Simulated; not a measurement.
### Question
TiO (rock salt, Fm-3m) is relaxed with the unnamed program at the PBEsol level (PAW). What lattice parameters of the conventional cell result?

### Answer
a = 4.224 Å.

### Question
Is it a metal or does it have a gap at this level?

### Answer
No gap at this level.

The workflow started from an entry of the Crystallography Open Database (COD), which files this formula under 2 space groups. Its standing as an ambient phase is unchecked. Symmetry was held in the PBEsol relaxation; of distortions, only those at the zone centre were tested. The run is not spin-polarised. Without spin polarisation and U, an open-shell compound can come out a false metal.

Potentials: the later of the program's two PAW sets.
